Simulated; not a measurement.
Input file for the program:

Input:
```yaml
crystal:
  lattice:
    - [4.9542942547, 0.0, 0.0]
    - [-2.4771471273, 4.2905446824, 0.0]
    - [0.0, 0.0, 2.9704732013]
  atoms:
    - { symbol: Y, position: [0.0, 0.0, 0.0] }
    - { symbol: Co, position: [0.5, 0.0, 0.5] }
    - { symbol: Co, position: [0.5, 0.5, 0.5] }
    - { symbol: Co, position: [0.0, 0.5, 0.5] }
    - { symbol: B, position: [0.3333333333, 0.6666666667, 0.0] }
    - { symbol: B, position: [0.6666666667, 0.3333333333, 0.0] }
kpoints:
  mp_grid: { grid: [10, 10, 14] }
  band_path:
    path:
      - [[0.0, 0.0, 0.0], [0.5, 0.0, 0.0], [0.3333333333, 0.3333333333, 0.0], [0.0, 0.0, 0.0], [0.0, 0.0, 0.5], [0.5, 0.0, 0.5], [0.3333333333, 0.3333333333, 0.5], [0.0, 0.0, 0.5]]  # Γ-M-K-Γ-A-L-H-A
      - [[0.5, 0.0, 0.5], [0.5, 0.0, 0.0]]  # L-M
      - [[0.3333333333, 0.3333333333, 0.5], [0.3333333333, 0.3333333333, 0.0]]  # H-K
    npoints: 12
basis: { xc_grid: 2 }
hamiltonian:
  xc: pbesol
  pseudopotentials: { kind: paw }
scf:
  n_extra_bands: 12
  convergence: { dr2_threshold: 0.0000000001 }
  occupations: { method: gaussian, width: 0.05 }
checkpoint: { write: metal.run }
output:
  forces: true
  stress: true
  eigenvalues: true
  cutoff_correction: 700 eV
  dos:
    e_range: [-15.0, 12.0]
    de: 0.05
    nscf_kmesh: { grid: [15, 15, 21] }
    projected: { site_lists: { cell: [B, Co, Y] } }
```

Output (shortened):

```
Pseudopotential: Y, paw, valence charge 11
Pseudopotential: Co, paw, valence charge 17
Pseudopotential: B, paw, valence charge 3
Functional definition: PBEsol
Crystal: 6 atoms, lattice volume = 63.142 Å³
Basis set: ecut = 420 eV, 1251 PW (Γ), exchange–correlation on 72×72×40 points (8 copies of the dense FFT grid, shifted against one another)
Bands: 46, of which v1, the nominal top of the filled ones, is band 34 counted from 1 (33 counted from 0)
Symmetry: 24 space group operations
Space group: P6/mmm (ITA 191), of the structure as read, at distance tolerance 4.0e-5 Å
k-points: 112 of 1400
SCF iter   1: F=—  HF=-19382.748731 eV  |F-HF|=—  |Δ(HF+E_count)|=         —  Δρ=1.88e-2  dr2=1.35e-1  ethr=1.77e-3  ⟨swp⟩=5.9  Hψ=18227  notcnv=0  defer=85
preconditioner: auto → Kerker (q_TF=auto, 2.762 Å⁻¹)
SCF iter   2: F=—  HF=-19382.733451 eV  |F-HF|=—  |Δ(HF+E_count)|=   1.53e-2  Δρ=5.61e-3  dr2=1.33e-2  ethr=1.99e-4  ⟨swp⟩=2.0  Hψ=6678  notcnv=0  defer=653
SCF iter   3: F=—  HF=-19382.731819 eV  |F-HF|=—  |Δ(HF+E_count)|=   1.63e-3  Δρ=1.04e-3  dr2=6.83e-4  ethr=1.96e-5  ⟨swp⟩=2.1  Hψ=5560  notcnv=0  defer=653
SCF iter   4: F=—  HF=-19382.731649 eV  |F-HF|=—  |Δ(HF+E_count)|=   1.69e-4  Δρ=2.46e-4  dr2=4.90e-5  ethr=1.00e-6  ⟨swp⟩=2.0  Hψ=6286  notcnv=0  defer=653
SCF iter   5: F=—  HF=-19382.731586 eV  |F-HF|=—  |Δ(HF+E_count)|=   6.33e-5  Δρ=1.03e-4  dr2=3.64e-6  ethr=7.20e-8  ⟨swp⟩=2.0  Hψ=6335  notcnv=0  defer=653
SCF iter   6: F=—  HF=-19382.731582 eV  |F-HF|=—  |Δ(HF+E_count)|=   4.16e-6  Δρ=3.48e-5  dr2=6.30e-7  ethr=5.35e-9  ⟨swp⟩=2.0  Hψ=6659  notcnv=0  defer=653
SCF iter   7: F=—  HF=-19382.731582 eV  |F-HF|=—  |Δ(HF+E_count)|=   4.19e-8  Δρ=1.90e-5  dr2=2.33e-7  ethr=9.27e-10  ⟨swp⟩=2.6  Hψ=7876  notcnv=0  defer=653
SCF iter   8: F=—  HF=-19382.731582 eV  |F-HF|=—  |Δ(HF+E_count)|=   3.11e-8  Δρ=3.00e-6  dr2=4.06e-9  ethr=3.42e-10  ⟨swp⟩=1.9  Hψ=5127  notcnv=0  defer=653
SCF iter  10: F=-19382.731582 eV  HF=-19382.731582 eV  |F-HF|=1.46e-11  |Δ(HF+E_count)|=  6.55e-11  Δρ=2.23e-7  dr2=1.76e-11  ethr=1.00e-12  ⟨swp⟩=8.5  Hψ=21110  notcnv=0
SCF 1 converged in 10 iterations: F = -19382.731582 eV  dr2 = 1.76e-11
NSCF: frozen V_eff on 111 k-points
NSCF: frozen V_eff on 297 k-points
SCF converged after 10 iterations
Free energy (F): -19382.731582 eV
Harris-Foulkes:  -19382.731582 eV  (|F-HF|=1.46e-11)
Internal energy: -19382.726949 eV  (E = F + TS)
E sigma→0 (E₀):  -19382.729266 eV
Entropy (-TS):   -0.004633 eV (-0.772 meV/atom)
Estimated correction to a cutoff of 700 eV: -0.012512 eV
Fermi energy:    16.750490 eV
--- Per-component energies (eV) ---
  E_band       = -788.939294
  E_kinetic    = 1780.862761
  E_local      = -10604.929508  (includes V_loc(G=0)·N_el)
  E_nonlocal   = 1437.092485
  E_hartree    = 4508.935891
  E_xc         = -716.688717
  E_vxc        = -898.315292  (∫ρ·V_xc dr)
  E_paw        = -7371.376671  (= ΣΔE_a)
  E_vpaw       = -1521.522047  (= ΣTr[D̂ρ^β])
  E_aug_tail   = 0.000197  (compensation charges beyond the density's cutoff)
  E_ewald      = -8417.366839
  E_core_change = 0.743452  (= ΣΔE_core)
  E_smearing   = -0.004633  (= −TS)
  E_closure    = 0.000000  (closes the sum)
  Σ components = -19382.731582   (vs F -19382.731582, Δ=0.00e0)
  [band-id]    e_kinetic+e_local+e_nonlocal+2·e_hartree+e_vxc+e_vpaw+e_augmentation_tail = -788.939623   (vs E_band -788.939294, Δ=-3.29e-4)
--- Forces (eV/Å), atoms counted from 1 ---
  atom   1  Y      0.00000000     0.00000000     0.00000000
  atom   2  Co     0.00000000     0.00000000     0.00000000
  atom   3  Co     0.00000000     0.00000000     0.00000000
  atom   4  Co     0.00000000     0.00000000     0.00000000
  atom   5  B      0.00000000     0.00000000     0.00000000
  atom   6  B      0.00000000     0.00000000     0.00000000
  max |Σ_I F_I| component: 3.70e-17 eV/Å
--- Stress (GPa, compression-positive) ---
        0.007596       0.000000       0.000000
        0.000000       0.007596       0.000000
        0.000000       0.000000      -0.007544
  P = ⅓ Tr σ = 0.0025 GPa (0.025 kbar)
--- Band table (eV; the first three rows and the last of 112) ---
  k-point 0: bands = ["-77.7544", "-77.7235", "-77.7235", "-41.5266", "-41.3117", "-41.3117", "-41.2368", "-41.2062", "-41.2062", "-40.9207", "-40.9207", "-40.8391", "-24.5946", "-4.7378", "-4.7378", "-4.0727", "5.7638", "10.7686", "10.9100", "10.9100", …
  k-point 1: bands = ["-77.7543", "-77.7235", "-77.7235", "-41.5264", "-41.3115", "-41.3115", "-41.2383", "-41.2075", "-41.2075", "-40.9205", "-40.9205", "-40.8390", "-24.5849", "-4.7278", "-4.7278", "-4.1611", "5.8484", "10.6754", "10.9974", "10.9974", …
  k-point 2: bands = ["-77.7541", "-77.7232", "-77.7232", "-41.5260", "-41.3111", "-41.3111", "-41.2423", "-41.2113", "-41.2113", "-40.9202", "-40.9202", "-40.8388", "-24.5575", "-4.6994", "-4.6994", "-4.4021", "6.0980", "10.4608", "11.2557", "11.2557", …
  k-point 111: bands = ["-77.7392", "-77.7353", "-77.7219", "-41.4276", "-41.3992", "-41.2986", "-41.2518", "-41.2477", "-41.2336", "-40.9290", "-40.8870", "-40.8755", "-24.3933", "-5.6385", "-4.5385", "-4.5355", "9.5832", "9.6318", "10.8637", "11.3909", …
```

Cost: roughly 80 core-seconds on shared cores.

The first step of the workflow began from a Materials Project structure, measured or hypothetical; the Crystallography Open Database files this formula in space group No. 191, but the cells were not matched. Whether it is the stable phase at ambient conditions was not checked. Symmetry was held in the PBEsol relaxation; of distortions, only those at the zone centre were tested. No spin polarisation was allowed. Spin–orbit coupling is left out wherever it is not named.

Potentials: the later of the program's two PAW sets.

The program is a plane-wave DFT code.
